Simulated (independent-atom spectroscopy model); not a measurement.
**Neutron scattering length density of Ti**

Material: Ti, density 4.54 g/cm³ (nominal value). Calculated from tabulated bound coherent scattering lengths (real part) and cross sections, with absorption scaled as 1/v; nuclear scattering only.

Wavelength 6 Å.

| Item | Value |
| --- | --- |
| Scattering length density | -1.92 × 10⁻⁶ Å⁻² |
| Critical q | none (negative SLD) |
| Absorption coefficient | 1.16 cm⁻¹ |
| Incoherent coefficient | 0.164 cm⁻¹ |
| N × coherent cross section (no crystal structure) | 0.0848 cm⁻¹ |
| 1/e length, absorption and incoherent | 7.55 mm |
| X-ray scattering length density at Cu Kα (rₑNΣf₁, Henke) | 35.8 × 10⁻⁶ Å⁻² |
